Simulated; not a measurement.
Polymorphs of LiGaI2

All numbers below come from DFT PBE, scalar-relativistic, plane waves, PAW. Settings: cutoff 420 eV, Γ-centred meshes spaced at most about 0.3 Å⁻¹, and about 0.25 Å⁻¹ or finer for metals (2π included), Gaussian smearing. No spin polarisation.

The zero of energy is the elements' standard structures at the same level; no fitted shifts are applied.

Temperature and zero-point effects are left out. The comparison covers the computed candidates alone. The k mesh leaves some 4 meV/atom of noise in the energy of each metallic cell. No dispersion correction is applied, so the spacing and binding between layers, chains or molecules are poorly described (I4/mmm, Cmmm), and this can change margins and order among such cells. Spin–orbit coupling, which can matter for I, is left out. Kohn–Sham gaps at this level usually fall short of measured ones. The missing spin–orbit coupling can work the other way here. The reference form of I is held partly by dispersion forces, which this level lacks.

Invented guesses were relaxed alike, and ends that match in structure were merged. ΔE counts from the first row. Coordination counts I atoms around Ga and Li (those within 1.25 times the shortest such distance or 1.15 times the sum of covalent radii; the shortest distance is added where it is long for a bond). The ends were matched against large subsets of the Crystallography Open Database and the Materials Project, so a missing match doesn't prove that a structure is unreported.

```
#          reached from  type and space group  atoms  Å³/atom           coordination  ΔE (meV/atom)  gap on mesh (eV)  in databases                               checks
1    CsTbS2 type (R-3m)        R-3m (No. 166)      4     32.1  Li 6, Ga 6 from 3.3 Å              0              2.07      no match  no imaginary mode on a 2×2×2 q mesh
2  GdAgSe2 type (P-3m1)       P-3m1 (No. 164)      4     32.1  Li 6, Ga 6 from 3.3 Å              6              2.26      no match  no imaginary mode on a 2×2×1 q mesh
3  TaInSe2 type (P-6m2)       P-6m2 (No. 187)      4     41.4  Li 6 from 3.2 Å, Ga 2            297              0.00      no match                                    -
4           random cell         P4mm (No. 99)      4     43.0  Li 4, Ga 4 from 3.2 Å            305              0.21      no match                                    -
5           random cell      I4/mmm (No. 139)      4     99.7             Li 2, Ga 2            326              2.93      no match                                    -
6    ZrTi2O type (Cmmm)         Cmmm (No. 65)      4     45.3  Li 8 from 4.1 Å, Ga 4            569              0.00      no match                                    -
```

The lowest: Space group R-3m (No. 166), trigonal, a = 4.449 Å, c = 22.487 Å. Li has 6 I at 3.06 Å; Ga is surrounded by 6 I at 3.31 Å; I has 3 Li at 3.06 Å and 3 Ga at 3.31 Å. Its energy over the elements is −0.764 eV/atom. Whether it is stable depends on the other phases of the system, which aren't compared here. An observed structure of this formula, if there is one, may be missing.

Space group R-3m:H (No. 166). a = 4.449 Å, b = 4.449 Å, c = 22.487 Å, α = 90.00°, β = 90.00°, γ = 120.00°
| atom | site | symmetry | x | y | z |
| --- | --- | --- | --- | --- | --- |
| Li | 3b | -3m | 0.6667 | 0.3333 | 0.8333 |
| Ga | 3a | -3m | 0.0000 | 0.0000 | 0.0000 |
| I | 6c | 3m | 0.0000 | 0.0000 | 0.7593 |

The second: Space group P-3m1 (No. 164), trigonal, a = 4.417 Å, c = 7.605 Å. Around Li lie 6 I at 3.05 Å and 2 Ga at 3.80 Å; around Ga lie 6 I at 3.32 Å and 2 Li at 3.80 Å; I has 3 Li at 3.05 Å and 3 Ga at 3.32 Å. Counting I atoms around Ga and Li, the first and the second both have Li 6, Ga 6 from 3.3 Å. Shaken at random and relaxed again, row 1 came back. Shaken at random and relaxed again, row 2 came back. Cells without such a test can be saddle points.

```
Li Ga I
1.0
     4.41678    0.00000    0.00000
    -2.20839    3.82504    0.00000
     0.00000    0.00000    7.60469
Li Ga I
1 1 2
Direct
  0.00000 0.00000 0.00000
  0.00000 0.00000 0.50000
  0.33333 0.66667 0.22051
  0.66667 0.33333 0.77949
```

Some types were kept out of the candidates beforehand, so the set may lack a known form.
